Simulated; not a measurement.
A starting guess for a hypothetical carbon network, diamond with a C≡C unit inserted into every bond:

```
CELL_PARAMETERS angstrom
      0.00000     4.79201     4.79201
      4.79201     0.00000     4.79201
      4.79201     4.79201     0.00000
ATOMIC_POSITIONS crystal
  C  0.00000 0.00000 0.00000
  C  0.25000 0.25000 0.25000
  C  0.08855 0.08855 0.08855
  C  0.16145 0.16145 0.16145
  C  0.73434 0.08855 0.08855
  C  0.51566 0.16145 0.16145
  C  0.08855 0.73434 0.08855
  C  0.16145 0.51566 0.16145
  C  0.08855 0.08855 0.73434
  C  0.16145 0.16145 0.51566
```

Task: What pressure and largest force component does plane-wave PAW r²SCAN find here?

Result: -0.6 GPa and 0.82 eV/Å.

Task: Cell and atoms are relaxed under the start's symmetry. What changes?

Result: The volume grows by 0.1 % and the energy changes by -3 meV/atom; space group Fd-3m. Structure at the end of this first relaxation, on a 5×5×5 k-mesh:
```
CELL_PARAMETERS angstrom
      0.00000     4.79434     4.79434
      4.79434     0.00000     4.79434
      4.79434     4.79434     0.00000
ATOMIC_POSITIONS crystal
  C  0.00000 0.00000 0.00000
  C  0.25000 0.25000 0.25000
  C  0.08892 0.08892 0.08892
  C  0.16108 0.16108 0.16108
  C  0.73324 0.08892 0.08892
  C  0.51676 0.16108 0.16108
  C  0.08892 0.73324 0.08892
  C  0.16108 0.51676 0.16108
  C  0.08892 0.08892 0.73324
  C  0.16108 0.16108 0.51676
```

The start of the workflow was typed in or built on a structure type. It shares its space group with diamond but is a different, far more open structure. The cell was relaxed with r²SCAN under the symmetry of its start; its stability against distortions is not shown here.

Potentials: the later of the program's two PAW sets.
